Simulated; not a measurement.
# How far is this BP from the hull?

Method: DFT PBE, scalar-relativistic, plane waves, PAW. All cells share a 420 eV cutoff and Γ-centred k meshes spaced at most about 0.3 Å⁻¹ (2π included). No spin polarisation.

The zero of energy is the elements' standard structures at the same level; no fitted shifts are applied. The references include black phosphorus.

All energies are static (0 K, no zero-point motion). The reference form of P is held partly by dispersion forces, which this level lacks.

The competitors are the elements and 2 reference phases of this chemical system (from databases or known types: B6P, BP), relaxed at the same level; other known phases may be missing.

The candidate was reached from: a relaxed cell, shaken at random and relaxed again.

```
B P
1.0
     4.55664    0.00000    0.00000
    -2.27832    3.94616    0.00000
     0.00000    0.00000    8.58822
B P
6 6
Cartesian
  2.1916 2.1671 3.9705
  1.5841 0.8144 6.8333
  0.7809 2.9815 4.6177
  3.0593 0.9647 1.1078
  -0.6942 3.1317 7.4804
  -0.0868 1.7791 1.7549
  2.8671 0.8629 5.3192
  -0.6862 2.9144 3.2690
  0.0975 1.8947 6.1318
  2.3758 2.0515 8.1819
  1.5921 1.0318 2.4564
  0.5887 3.0832 0.4063
```

Question: Where does it stand against these competitors?

Answer: Not the lowest form: another structure of the same formula lies lower. Its formation energy is -0.235 eV/atom. The lowest competing phase at this composition is this:

```csv
phase,space group,source,share of atoms,ΔE_f (eV/atom)
BP,F-43m (No. 216),Materials Project,1.0000,-0.429
```

The candidate lies 194 meV/atom above this phase. The candidate matches no cell in the subsets of the Crystallography Open Database and the Materials Project at hand. It is metastable at best. Whether it is a true minimum wasn't tested by phonons. It holds B–B pairs (shortest 1.75 Å) and P–P pairs (shortest 2.22 Å).
